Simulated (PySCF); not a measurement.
**HBrGe (SMILES [GeH][Br]): properties at several levels of theory**

**Molecular properties.** Dipole moment: 1.87 D (CAM-B3LYP/def2-TZVPD, PySCF) [1]. Dipole moment: 2.05 D (HF/def2-TZVPD, PySCF) [1]. Highest occupied level: -8.39 eV (CAM-B3LYP/def2-TZVPD, PySCF) [1]. Highest occupied level: -9.51 eV (HF/def2-TZVPD, PySCF) [1]. Mean static polarisability: 57.4 bohr³ (CAM-B3LYP/def2-TZVPD, PySCF) [1]. Mean static polarisability: 56.0 bohr³ (HF/def2-TZVPD, PySCF) [1]. Orbital gap: 6.24 eV (CAM-B3LYP/def2-TZVPD, PySCF) [1]. Orbital gap: 9.37 eV (HF/def2-TZVPD, PySCF) [1].

[1] gas phase, geometry PBE0-D3(BJ)/def2-TZVP.

Levels differ between rows, so values are not all on one footing.
